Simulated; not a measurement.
MoIr (L1₀ or tetragonal B2, space group No. 123) at seven volumes, PBEsol (plane waves, PAW), shape and atoms relaxed at each. One row is withheld.

| V (Å³/atom) | P (GPa) |
|---|---|
| 13.223 | 39.79 |
| 13.659 | 24.25 |
| 14.095 | ? |
| 14.531 | 0.00 |
| 14.967 | -9.38 |
| 15.403 | -17.30 |
| 15.839 | -23.96 |

**Question.** Fit the shown pressures and predict the withheld one.

**Answer.** Third-order Birch–Murnaghan: P = (3/2)B₀(x^(7/2) − x^(5/2))[1 + (3/4)(B′ − 4)(x − 1)] with x = (V₀/V)^(2/3). Least squares on the six rows gives V₀ = 14.531 Å³/atom, B₀ = 339.2 GPa, B′ = 4.61. At V = 14.095, x = 1.0205 and P = 11.09 GPa. The run itself gave 11.11 GPa.

Space group P4/mmm (L1₀ or tetragonal B2). The start of the workflow was typed in or built on a structure type; neither database checked (COD, Materials Project) lists it. COD files the formula under space group No. 51. Its standing as an ambient phase is unchecked. Symmetry was held in the PBEsol relaxation; whether a distortion lowers the energy is not shown. No spin polarisation was allowed. Spin–orbit coupling is left out wherever it is not named.

Potentials: the earlier of the program's two PAW sets. The files were generated under PBE; for other functionals the program regenerates the frozen cores, and for LDA and PBEsol the local potential too.
